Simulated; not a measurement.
## Defects and dopants in CaGdS2

Calculated with a plane-wave PAW code (scalar-relativistic, PAW set soft_2), not measured. The host crystal, relaxed (Kohn–Sham gap 0.00 eV):

```cif
data_structure
_symmetry_space_group_name_H-M 'P4/mmm'
_symmetry_Int_Tables_number 123
_cell_length_a 3.9303
_cell_length_b 3.9303
_cell_length_c 5.5664
_cell_angle_alpha 90.000
_cell_angle_beta 90.000
_cell_angle_gamma 90.000
_cell_volume 85.99
loop_
_atom_site_label
_atom_site_type_symbol
_atom_site_symmetry_multiplicity
_atom_site_Wyckoff_symbol
_atom_site_fract_x
_atom_site_fract_y
_atom_site_fract_z
_atom_site_occupancy
Ca1 Ca 1 a 0.00000 0.00000 0.00000 1
Gd1 Gd 1 d 0.50000 0.50000 0.50000 1
S1 S 1 b 0.00000 0.00000 0.50000 1
S2 S 1 c 0.50000 0.50000 0.00000 1
```

Atoms are relaxed in small periodic supercells at the host's cell. Formation energies are those of the neutral defect, with atoms from and to the elements' standard states and no corrections; they are left out where an element with a U changes, an open 4f shell is known to end too high at times, atoms moved far or the cell holds a carrier in a band. Distances are those to the atoms of the nearest element, out to 1.25 times the shortest (mean and range); atoms of other elements can lie among them. They are left out where the atom moved off its site or the cell is too small to hold the shell. Moments under 0.05 μB aren't shown.

| defect | method | host atoms | formation energy (eV) | nearest element, host → defect (Å) | notes |
| --- | --- | --- | --- | --- | --- |
| F interstitial | PBEsol | 16 | -3.46 | 2 Ca: 2.41 → 2.30 | b c |
| Cu on a Gd site | PBEsol | 16 | 4.15 | 6 S: 2.78 → 2.74 (2.74 to 2.75) | a |
| Ca vacancy | PBEsol | 16 | ? | ? | a |

Notes: a, atoms kept the symmetry of the start, so a distorted state could lie lower; b, one start alone; c, one start site alone, and another structure may lie lower.

Question: Fill in the withheld row.

Answer: formation energy (eV): 2.67; nearest element, host → defect (Å): 6 S: 2.78 → 2.79.

Among the PBEsol rows the formation energy rises in the order F interstitial (-3.46), Ca vacancy (2.67), Cu on a Gd site (4.15).

Caveats: Gd without a U keeps its half-filled shell, but its 4f levels lie too near the Fermi level; open f or d shells may hold a state above the lowest; small cells.

Wall time of the runs, where recorded: PBEsol cell relaxation (3 runs, 4 atoms), 13 to 17 s each; PBEsol single point (3 runs, 16 atoms), 15 to 25 s each; PBEsol relaxation (3 runs, 15 to 17 atoms), 24 s to 7.3 min each. They ran on 8 threads of Arm Neoverse V2 or Intel Xeon 6975P-C (Granite Rapids). Launch command: `dft run input.yaml --threads 8 --pin off --max-ram 14336MiB --backend cpu --events-out ev --progress --plain --runs-dir out`. The times give a sense of scale, and aren't a controlled comparison. The machines were shared with other jobs. The program was a development build.
